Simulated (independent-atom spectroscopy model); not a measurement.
Electron backscattering and penetration of Rh

Material: Rh, density 12.41 g/cm³ (nominal value). Simulated by single-scattering Monte Carlo in a thick homogeneous target (6000 tracks per energy, so values carry statistical noise): Dirac partial-wave elastic cross sections of free atoms and continuous slowing down by the Joy-Luo formula, without straggling or secondary electrons. Tracks are followed down to 3 % of the beam energy or 100 eV, whichever is larger.

Beam tilt 30° from the normal.

```csv
beam (keV),backscatter coefficient,mean exit energy / beam energy,depth holding 99 % of tracks (nm),median deposition depth (nm),radius holding 90 % of exits (nm)
2,0.39,0.72,24,6.3,11
10,0.41,0.74,240,68,140
25,0.43,0.75,1000,300,600
```

Run: 1.3 s of CPU time on 1 thread of Intel(R) Xeon(R) Processor @ 2.60GHz (shared host), peak memory 0.87 GiB.
